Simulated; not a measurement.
In the unnamed program at the PBE level (PAW), YAs in the rock salt structure (Fm-3m) relaxes to a = 5.825 Å. Y has 6 nearest neighbours from 2.91 Å (octahedral); As has 6 nearest neighbours from 2.91 Å (octahedral). Its formation energy from the elements is -1.57 eV/atom, with no fitted shifts.

Electronic character: metallic (no gap).

The workflow started from a Materials Project entry (that database holds measured and hypothetical structures alike); the Crystallography Open Database files this formula in space group No. 225, but the cells were not matched. Its standing as an ambient phase is unchecked. The cell was relaxed with PBE under the symmetry of its start; its stability against distortions is not shown here. The run is not spin-polarised. The references are the lowest solids computed at this level, not always the standard phases. Scalar-relativistic: spin–orbit coupling is off unless named, which matters more the heavier the elements.

Potentials: the later of the program's two PAW sets.
